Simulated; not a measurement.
Mg2Sn in space group Cmcm (No. 63; Mg on 8g, Sn on 4c) at seven volumes, DFT-LDA with PAW potentials, shape and atoms relaxed at each. One row is withheld.

```csv
V (Å³/atom),P (GPa)
20.218,5.38
20.884,3.29
21.551,?
22.217,-0.01
22.884,-1.30
23.551,-2.40
24.217,-3.34
```

Fit the shown pressures and predict the withheld one.

P = (3/2)B₀(x^(7/2) − x^(5/2))[1 + (3/4)(B′ − 4)(x − 1)] with x = (V₀/V)^(2/3). Least squares on the six rows gives V₀ = 22.213 Å³/atom, B₀ = 46.6 GPa, B′ = 4.33. At V = 21.551, x = 1.0204 and P = 1.51 GPa. The run itself gave 1.51 GPa.

The first step of the workflow began from a Materials Project structure, measured or hypothetical; the Crystallography Open Database copy checked does not list it. COD files the formula under space group No. 225, 227, so this cell is another polymorph or a model. Its standing as an ambient phase is unchecked. The cell was relaxed with LDA under the symmetry of its start; of distortions, only those at the zone centre were tested. Scalar-relativistic: spin–orbit coupling is off unless named, which matters more the heavier the elements.

Potentials: the later of the program's two PAW sets.
